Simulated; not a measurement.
Input and command of a plane-wave DFT calculation:

```yaml
crystal:
  lattice:
    - [-0.0181426488, -3.4195317072, -0.0726731774]
    - [-6.4813445087, -0.0362852975, -0.0606991027]
    - [-0.0606991027, -0.1453463548, -6.7325668573]
  atoms:
    - { symbol: Ti, position: [0.020884532, -0.0154166146, 0.4932643008] }
    - { symbol: Ti, position: [0.0153947399, -0.0082415357, -0.0005639691] }
    - { symbol: Ti, position: [-0.0322651326, 0.5101480295, 0.5047242286] }
    - { symbol: Ti, position: [-0.0098814038, 0.4986200216, 0.0131748493] }
    - { symbol: Cd, position: [0.5166463998, 0.7534216839, 0.7447395764] }
    - { symbol: Cd, position: [0.4939379518, 0.753937095, 0.2464677934] }
    - { symbol: Cd, position: [0.487490943, 0.260747845, 0.749396708] }
    - { symbol: Cd, position: [0.5077919699, 0.2467834753, 0.2487965124] }
basis:
  ecutwfc: 420
kpoints:
  mp_grid: { grid: [8, 4, 4] }
hamiltonian:
  xc: pbe
scf:
  occupations: { method: gaussian, width: 0.1 }
output:
  forces: true
  stress: true
  eigenvalues: true
relax:
  adjacent_minimum: "off"
  f_tol: 0.015
  max_steps: 120
  cell: { stress_tol: 0.15 }
```

```bash
dft run input.yaml --threads 1 --pin off --max-ram 2560MiB --backend cpu --events-out ev --progress --plain --runs-dir out
```

Processor: Intel(R) Xeon(R) Platinum 8488C (Sapphire Rapids), 1 thread, on a host shared with other jobs.

How long does it run, and how much memory does it take?

About 5.7 min on 1 thread of Intel(R) Xeon(R) Platinum 8488C (Sapphire Rapids) (shared host), peak memory 0.82 GiB. It solves 77 bands at 68 k points (the mesh reduced by the symmetry that the task leaves, which can be less than the crystal's) with about 2971 plane waves (on the last cell), in 39 SCF iterations over 6 ionic steps.
